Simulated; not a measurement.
**GaAs: computed property card**

GaAs:
```
CELL_PARAMETERS angstrom
      4.01843     0.00000     0.00000
     -2.00922     3.48006     0.00000
      0.00000     0.00000     8.78217
ATOMIC_POSITIONS crystal
  Ga 0.50022 0.00000 0.66667
  Ga 0.00000 0.50022 0.33333
  Ga 0.49978 0.49978 0.00000
  As 0.50012 0.00000 0.16667
  As 0.00000 0.50012 0.83333
  As 0.49988 0.49988 0.50000
```

Space group P6_222 (No. 180); conventional cell a = b = 4.018 Å, c = 8.782 Å, α = β = 90.00°, γ = 120.00°.

Method: the unnamed program at the PBEsol level (PAW). Geometry: relaxed at this level of theory. Other levels are named where they apply.

### Cell and energy

| Quantity | Value |
|---|---|
| Volume per atom | 20.47 Å³ |
| Density | 5.87 g/cm³ |
| Formation energy from the elements (no fitted shifts) | -0.15 eV/atom |

### Electronic structure

| Item | Value |
|---|---|
| Electronic character | no gap, with almost no states at the Fermi level (zero-gap or semimetallic) |
| Density of states at the Fermi level | 0.01 states/eV per atom (mean over ±0.08 eV) |

### Mechanics

| Property | Result |
|---|---|
| Bulk modulus (Birch–Murnaghan fit) | 73.9 GPa |
| Pressure derivative B′ | 4.7 |

The start of the workflow was typed in or built on a structure type; neither database checked (COD, Materials Project) lists it. It is not the phase usual at ambient conditions (space group No. 216). The PBEsol relaxation kept the symmetry of its start; whether a distortion lowers the energy is not shown. Point labels and valley counts follow the cell and symmetry of the run, lower than the named group. The references are the lowest solids computed at this level, not always the standard phases. Scalar-relativistic: spin–orbit coupling is off unless named, which matters more the heavier the elements.

Potentials: the earlier of the program's two PAW sets. The files were generated under PBE; for other functionals the program regenerates the frozen cores, and for LDA and PBEsol the local potential too.
